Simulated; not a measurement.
YZn5 (P6/mmm)

Computed with an electronic-structure code, DFT r2SCAN, scalar-relativistic, plane waves, PAW.

Plane waves to 500 eV, a k mesh through Γ of 12×12×8 on the computed 6-atom cell and Gaussian smearing (0.10 eV); no spin polarisation.

The structure is relaxed at this level of theory with its symmetry kept. Whether it is the stable form of this composition wasn't checked.

```cif
data_structure
_symmetry_space_group_name_H-M 'P 1'
_symmetry_Int_Tables_number 1
_cell_length_a 5.2629
_cell_length_b 5.2629
_cell_length_c 4.1390
_cell_angle_alpha 90.000
_cell_angle_beta 90.000
_cell_angle_gamma 120.000
_cell_volume 99.28
loop_
_atom_site_label
_atom_site_type_symbol
_atom_site_fract_x
_atom_site_fract_y
_atom_site_fract_z
_atom_site_occupancy
Y1 Y 0.00000 0.00000 0.00000 1
Zn1 Zn 0.50000 0.00000 0.50000 1
Zn2 Zn 0.50000 0.50000 0.50000 1
Zn3 Zn 0.00000 0.50000 0.50000 1
Zn4 Zn 0.33333 0.66667 0.00000 1
Zn5 Zn 0.66667 0.33333 0.00000 1
```

```json
{
 "Space group": "P6/mmm (No. 191)",
 "Volume per atom": "16.55 Å³",
 "Generalised Kohn–Sham band gap": "none (metal)",
 "Density of states at the Fermi level": "1.75 states/eV per cell",
 "Bulk modulus": "91 GPa",
 "Its pressure derivative": "4.6",
 "Bader charges (e)": "Y (1 in the cell) 1.64, Zn (3 in the cell) -0.35, Zn (2 in the cell) -0.30"
}
```

Wall times with 6 atoms in the input, where recorded: r2SCAN fixed-volume relaxation (5 runs), 3.1 to 4.4 min each; r2SCAN single point, 4.7 min; r2SCAN cell relaxation, 6.9 min. They ran on one thread of Arm Neoverse V1. Each time covers all that its run computed. The hosts were shared with other jobs. The program was a development build.
